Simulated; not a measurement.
LiGaO2 in space group R-3m (No. 166; Ga on 3a, Li on 3b, O on 6c) at seven volumes, the unnamed program at the PBE level (PAW), shape and atoms relaxed at each. One row is withheld.

```csv
V (Å³/atom),P (GPa),gap on the k-mesh (eV)
8.338,?,?
8.613,8.47,4.17
8.888,3.90,3.96
9.163,0.01,3.77
9.437,-3.32,3.59
9.712,-6.15,3.41
9.987,-8.57,3.24
```

Task: Fit the shown pressures and predict the withheld one.

Result: P = (3/2)B₀(x^(7/2) − x^(5/2))[1 + (3/4)(B′ − 4)(x − 1)] with x = (V₀/V)^(2/3). Least squares on the six rows gives V₀ = 9.163 Å³/atom, B₀ = 120 GPa, B′ = 4.30. At V = 8.338, x = 1.0649 and P = 13.88 GPa. The run itself gave 13.84 GPa.

Task: Do the same for the gap.

Result: A parabola in y = ln(V/V₀) gives E_g = 3.77 + (-6.3)y + (2)y² eV; at y = -0.0944 that is 4.38 eV. The run gave 4.38 eV.

The cell was built by putting these elements on the sites of the α-NaFeO2 structure type, which LiGaO2 is known to take as a high-pressure polymorph. The Crystallography Open Database copy checked lists the formula under space group No. 33, another polymorph. Whether it is the stable phase at ambient conditions was not checked. The cell was relaxed with PBE under the symmetry of its start; its stability against distortions is not shown here. Scalar-relativistic: spin–orbit coupling is off unless named, which matters more the heavier the elements.

Potentials: the later of the program's two PAW sets.
